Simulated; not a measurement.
One crystal and one scan (energy over volume and axial ratio) at two levels, PBE-D3(BJ) (plane waves to 420 eV, PAW, scalar-relativistic) and r2SCAN+rVV10 (plane waves to 500 eV, PAW, scalar-relativistic), each from its own relaxed cell and on its own mesh. The cell shown is that of PBE-D3(BJ).

PbI2 (space group R-3m)

```
PbI2
1.0
    2.27616     1.31414     7.05574
   -2.27616     1.31414     7.05574
    0.00000    -2.62829     7.05574
Pb I
1 2
Direct
  0.00000   0.00000   0.00000
  0.75613   0.75613   0.75613
  0.24387   0.24387   0.24387
```

The relaxed cell is deformed in two ways at once: its volume V is scaled, and at that volume it is stretched along z (the c axis of the conventional cell) so that c/a changes. Fractional atomic positions are held.

E stands for the smeared free energy. PbI2 was relaxed with its symmetry unable to fall. Spin-orbit coupling is left out, though I and Pb are heavy. As the atoms are clamped, bonds stretch with the cell, which overstates energies and stresses. Percentages come from the unrounded values. Both scans cover V/V₀ from 0.960 to 1.040 and (c/a)/(c/a)₀ from 0.880 to 1.120.

Results of PBE-D3(BJ):

- Lattice constant a (Å) = 4.552
- Lattice constant c (Å) = 21.17
- Relaxed volume (Å³/atom) = 42.21
- Band gap of the relaxed cell, no spin-orbit coupling (eV) = 2.21
- Modulus against c/a change at fixed volume, (3/4V)·∂²E/∂(ln c/a)² (fit, atoms clamped) (GPa) = 6.2

Task: Estimate the r2SCAN+rVV10 values.

Result: 
| quantity | r2SCAN+rVV10 | PBE-D3(BJ) − r2SCAN+rVV10 |
|---|---|---|
| Lattice constant a (Å) | 4.561 | -0.009 (-0.2 %) |
| Lattice constant c (Å) | 21.28 | -0.11 (-0.6 %) |
| Relaxed volume (Å³/atom) | 42.61 | -0.40 (-0.9 %) |
| Band gap of the relaxed cell, no spin-orbit coupling (eV) | 2.60 | -0.39 (-15 %) |
| Modulus against c/a change at fixed volume, (3/4V)·∂²E/∂(ln c/a)² (fit, atoms clamped) (GPa) | 6.5 | -0.3 (-5 %) |

PBE-D3(BJ) gives the lower value for: lattice constant c; relaxed volume; band gap of the relaxed cell, no spin-orbit coupling; modulus against c/a change at fixed volume. They agree on: lattice constant a (within 0.2 %).

(A scan under strain: stresses follow from slopes of the energy per volume, elastic moduli from its curvatures.)
